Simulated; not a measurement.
In DFT-r²SCAN with PAW potentials, Cu2Se in the cubic phase (F-43m; Cu on 4c, Cu on 4b, Se on 4a) relaxes to a = 5.739 Å. Cu on 4c has 4 nearest neighbours from 2.48 Å (tetrahedral); Cu on 4b has 6 nearest neighbours from 2.87 Å (octahedral). Against the elements it lies at -0.001 eV/atom, with no fitted shifts.

Electronic character: no gap, with almost no states at the Fermi level (zero-gap or semimetallic). Gap from r²SCAN with spin–orbit coupling: none (metallic).

An equation-of-state fit gives a bulk modulus of 98.6 GPa. The relaxed-ion elastic constants in GPa are C11 = 90.5, C12 = 103, C44 = -27.7. The highest mode at Γ lies at 173 cm⁻¹. Bader charges are Cu +0.28 to +0.36, Se -0.64 e.

The workflow started from an entry of the Crystallography Open Database (COD). Whether it is the stable phase at ambient conditions was not checked. Symmetry was held in the r²SCAN relaxation. At this level the phase is mechanically unstable. The run is not spin-polarised. A small band overlap can be real or an error of a semilocal functional. As this level gives no gap, shear constants depend on the k-mesh and smearing (Fermi–Dirac, 0.1 eV here). As this level gives no gap, phonon frequencies hold no LO–TO term and depend on the k-mesh and smearing (Fermi–Dirac, 0.1 eV here). The references are the lowest solids computed at this level, not always the standard phases. Scalar-relativistic: spin–orbit coupling is off unless named, which matters more the heavier the elements.

Potentials: the later of the program's two PAW sets.
